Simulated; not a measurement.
Geometry optimisation: input, command and trajectory.

```yaml
crystal:
  lattice:
    - [4.119798393, 0.0, 0.0]
    - [0.0, 4.119798393, 0.0]
    - [0.0, 0.0, 8.2475388606]
  atoms:
    - { symbol: Li, position: [0.0, 0.0, 0.5] }
    - { symbol: Li, position: [0.5, 0.5, 0.5] }
    - { symbol: Mg, position: [0.5, 0.0, 0.1531] }
    - { symbol: Mg, position: [0.0, 0.5, 0.8469] }
    - { symbol: Sb, position: [0.5, 0.0, 0.626] }
    - { symbol: Sb, position: [0.0, 0.5, 0.374] }
    - { symbol: Pt, position: [0.0, 0.0, 0.0] }
    - { symbol: Pt, position: [0.5, 0.5, 0.0] }
basis:
  ecutwfc: 420
kpoints:
  mp_grid: { grid: [4, 4, 2] }
hamiltonian:
  xc: pbe
scf:
  occupations: { method: gaussian, width: 0.1 }
  lower_state_search: "off"
output:
  forces: true
  stress: true
  eigenvalues: true
relax:
  adjacent_minimum: "off"
  f_tol: 0.04
  max_steps: 70
  cell: { stress_tol: 0.4 }
```

```bash
dft run input.yaml --threads 1 --pin off --max-ram 2560MiB --backend cpu --events-out ev --progress --plain --runs-dir out
```

Level of theory: DFT PBE, scalar-relativistic, plane waves, PAW.

Of 9 frames 9 are shown, positions in Å and forces in eV/Å; the SCF threshold varies from step to step. Steps run on the plane waves of an earlier cell, with a Pulay correction in the pressure. The basis is chosen afresh for the last frame, the zero of the energies, and at times for earlier ones too; energy and pressure can step there, also at an unchanged geometry. Where two frames share a geometry here, they differ by under 2 meV/atom and 0.3 GPa.

```xyz
8
Lattice="4.1198 0.0000 0.0000 0.0000 4.1198 0.0000 0.0000 0.0000 8.2475" Properties=species:S:1:pos:R:3:forces:R:3 pbc="T T T" step=1 free_energy_over_end_meV_per_atom=614.66 pressure_GPa=18.53
Li    0.0000    0.0000    4.1238    0.0000    0.0000    0.0000
Li    2.0599    2.0599    4.1238    0.0000    0.0000    0.0000
Mg    2.0599    0.0000    1.2627    0.0000    0.0000    3.4075
Mg    0.0000    2.0599    6.9848    0.0000    0.0000   -3.4075
Sb    2.0599    0.0000    5.1630    0.0000    0.0000    3.6285
Sb    0.0000    2.0599    3.0846    0.0000    0.0000   -3.6285
Pt    0.0000    0.0000    0.0000    0.0000    0.0000    0.0000
Pt    2.0599    2.0599    0.0000    0.0000    0.0000    0.0000
8
Lattice="4.2173 0.0000 0.0000 0.0000 4.2173 0.0000 0.0000 0.0000 8.3090" Properties=species:S:1:pos:R:3:forces:R:3 pbc="T T T" step=2 free_energy_over_end_meV_per_atom=307.08 pressure_GPa=6.83
Li    0.0000    0.0000    4.1545    0.0000    0.0000    0.0000
Li    2.1086    2.1086    4.1545    0.0000    0.0000    0.0000
Mg    2.1086    0.0000    1.3927    0.0000    0.0000    1.7912
Mg    0.0000    2.1086    6.9163    0.0000    0.0000   -1.7912
Sb    2.1086    0.0000    5.3976    0.0000    0.0000    2.5189
Sb    0.0000    2.1086    2.9113    0.0000    0.0000   -2.5189
Pt    0.0000    0.0000    0.0000    0.0000    0.0000    0.0000
Pt    2.1086    2.1086    0.0000    0.0000    0.0000    0.0000
8
Lattice="4.2261 0.0000 0.0000 0.0000 4.2261 0.0000 0.0000 0.0000 8.3340" Properties=species:S:1:pos:R:3:forces:R:3 pbc="T T T" step=3 free_energy_over_end_meV_per_atom=158.00 pressure_GPa=2.64
Li    0.0000    0.0000    4.1670    0.0000    0.0000    0.0000
Li    2.1130    2.1130    4.1670    0.0000    0.0000    0.0000
Mg    2.1130    0.0000    1.5041    0.0000    0.0000    1.0719
Mg    0.0000    2.1130    6.8299    0.0000    0.0000   -1.0719
Sb    2.1130    0.0000    5.6108    0.0000    0.0000    1.8342
Sb    0.0000    2.1130    2.7232    0.0000    0.0000   -1.8342
Pt    0.0000    0.0000    0.0000    0.0000    0.0000    0.0000
Pt    2.1130    2.1130    0.0000    0.0000    0.0000    0.0000
8
Lattice="4.2111 0.0000 0.0000 0.0000 4.2111 0.0000 0.0000 0.0000 8.3879" Properties=species:S:1:pos:R:3:forces:R:3 pbc="T T T" step=4 free_energy_over_end_meV_per_atom=64.86 pressure_GPa=0.63
Li    0.0000    0.0000    4.1939    0.0000    0.0000    0.0000
Li    2.1055    2.1055    4.1939    0.0000    0.0000    0.0000
Mg    2.1055    0.0000    1.6094    0.0000    0.0000    0.5097
Mg    0.0000    2.1055    6.7785    0.0000    0.0000   -0.5097
Sb    2.1055    0.0000    5.8505    0.0000    0.0000    1.1385
Sb    0.0000    2.1055    2.5374    0.0000    0.0000   -1.1385
Pt    0.0000    0.0000    0.0000    0.0000    0.0000    0.0000
Pt    2.1055    2.1055    0.0000    0.0000    0.0000    0.0000
8
Lattice="4.2054 0.0000 0.0000 0.0000 4.2054 0.0000 0.0000 0.0000 8.4334" Properties=species:S:1:pos:R:3:forces:R:3 pbc="T T T" step=5 free_energy_over_end_meV_per_atom=17.64 pressure_GPa=-0.06
Li    0.0000    0.0000    4.2167    0.0000    0.0000    0.0000
Li    2.1027    2.1027    4.2167    0.0000    0.0000    0.0000
Mg    2.1027    0.0000    1.6826    0.0000    0.0000    0.1737
Mg    0.0000    2.1027    6.7509    0.0000    0.0000   -0.1737
Sb    2.1027    0.0000    6.0868    0.0000    0.0000    0.5098
Sb    0.0000    2.1027    2.3467    0.0000    0.0000   -0.5098
Pt    0.0000    0.0000    0.0000    0.0000    0.0000    0.0000
Pt    2.1027    2.1027    0.0000    0.0000    0.0000    0.0000
8
Lattice="4.2448 0.0000 0.0000 0.0000 4.2448 0.0000 0.0000 0.0000 8.2930" Properties=species:S:1:pos:R:3:forces:R:3 pbc="T T T" step=6 free_energy_over_end_meV_per_atom=2.47 pressure_GPa=0.60
Li    0.0000    0.0000    4.1465    0.0000    0.0000    0.0000
Li    2.1224    2.1224    4.1465    0.0000    0.0000    0.0000
Mg    2.1224    0.0000    1.6995    0.0000    0.0000    0.0553
Mg    0.0000    2.1224    6.5934    0.0000    0.0000   -0.0553
Sb    2.1224    0.0000    6.1780    0.0000    0.0000   -0.0248
Sb    0.0000    2.1224    2.1149    0.0000    0.0000    0.0248
Pt    0.0000    0.0000    0.0000    0.0000    0.0000    0.0000
Pt    2.1224    2.1224    0.0000    0.0000    0.0000    0.0000
8
Lattice="4.2799 0.0000 0.0000 0.0000 4.2799 0.0000 0.0000 0.0000 8.1942" Properties=species:S:1:pos:R:3:forces:R:3 pbc="T T T" step=7 free_energy_over_end_meV_per_atom=0.88 pressure_GPa=0.30
Li    0.0000    0.0000    4.0971    0.0000    0.0000    0.0000
Li    2.1399    2.1399    4.0971    0.0000    0.0000    0.0000
Mg    2.1399    0.0000    1.6863    0.0000    0.0000    0.0294
Mg    0.0000    2.1399    6.5078    0.0000    0.0000   -0.0294
Sb    2.1399    0.0000    6.1235    0.0000    0.0000   -0.0452
Sb    0.0000    2.1399    2.0707    0.0000    0.0000    0.0452
Pt    0.0000    0.0000    0.0000    0.0000    0.0000    0.0000
Pt    2.1399    2.1399    0.0000    0.0000    0.0000    0.0000
8
Lattice="4.3102 0.0000 0.0000 0.0000 4.3102 0.0000 0.0000 0.0000 8.0982" Properties=species:S:1:pos:R:3:forces:R:3 pbc="T T T" step=8 free_energy_over_end_meV_per_atom=0.21 pressure_GPa=-0.04
Li    0.0000    0.0000    4.0491    0.0000    0.0000    0.0000
Li    2.1551    2.1551    4.0491    0.0000    0.0000    0.0000
Mg    2.1551    0.0000    1.6742    0.0000    0.0000   -0.0068
Mg    0.0000    2.1551    6.4239    0.0000    0.0000    0.0068
Sb    2.1551    0.0000    6.0499    0.0000    0.0000   -0.0163
Sb    0.0000    2.1551    2.0483    0.0000    0.0000    0.0163
Pt    0.0000    0.0000    0.0000    0.0000    0.0000    0.0000
Pt    2.1551    2.1551    0.0000    0.0000    0.0000    0.0000
8
Lattice="4.3102 0.0000 0.0000 0.0000 4.3102 0.0000 0.0000 0.0000 8.0982" Properties=species:S:1:pos:R:3:forces:R:3 pbc="T T T" step=9 free_energy_over_end_meV_per_atom=0.00 pressure_GPa=-0.05
Li    0.0000    0.0000    4.0491    0.0000    0.0000    0.0000
Li    2.1551    2.1551    4.0491    0.0000    0.0000    0.0000
Mg    2.1551    0.0000    1.6742    0.0000    0.0000   -0.0070
Mg    0.0000    2.1551    6.4239    0.0000    0.0000    0.0070
Sb    2.1551    0.0000    6.0499    0.0000    0.0000   -0.0159
Sb    0.0000    2.1551    2.0483    0.0000    0.0000    0.0159
Pt    0.0000    0.0000    0.0000    0.0000    0.0000    0.0000
Pt    2.1551    2.1551    0.0000    0.0000    0.0000    0.0000
```

The start puts this composition into another compound's structure type, which needn't suit it. At the end the space group is P4/nmm (tolerance 0.05 Å).

Time: 75 s on 1 thread of Arm Neoverse V1 (shared host), peak memory 0.45 GiB.

The k mesh is coarse. Spin–orbit coupling is left out, which can shift energies with elements as heavy as these.